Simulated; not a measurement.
Is this CdS₄ stable against decomposition?

All numbers below come from DFT PBE, scalar-relativistic, plane waves, PAW. All cells share a 420 eV cutoff and Γ-centred k meshes spaced at most about 0.3 Å⁻¹ (about 0.25 or finer for metals, 2π included). No spin polarisation.

The zero of energy is the elements' standard structures at the same level; no fitted shifts are applied.

Temperature and zero-point effects are left out. The reference form of S is held partly by dispersion forces, which this level lacks.

The competitors are the elements and 3 reference phases of this chemical system (from databases or known types: Cd2S, CdS, CdS2), relaxed at the same level; other known phases may be missing.

The candidate was reached from: random cell.

```xyz
5
Lattice="4.8392 0.0000 0.0000 0.0000 4.8392 0.0000 0.0000 0.0000 4.9895" Properties=species:S:1:pos:R:3 pbc="T T T"
Cd    0.0000    0.0000    2.4947
S     0.0000    2.4196    0.9894
S     2.4196    0.0000    0.9894
S     0.0000    2.4196    4.0001
S     2.4196    0.0000    4.0001
```

Problem. Is it stable, and against what?

Solution. Not stable. Its formation energy is 0.095 eV/atom. The lowest competing mixture at this composition is this:

```tsv
phase	space group	source	share of atoms	ΔE_f (eV/atom)
S	-	element	0.6000	-0.0011
CdS	P6_3mc (No. 186)	COD	0.4000	-0.660
```

The lowest database cell of S (-0.0011) lies slightly below the reference, hence the non-zero entry.

The mixture lies at -0.265 eV/atom, and the candidate lies 0.36 eV/atom above it. The candidate matches no cell in the subsets of the Crystallography Open Database and the Materials Project at hand. The margin is far too high for a likely synthesis. It holds S–S pairs (shortest 1.98 Å).
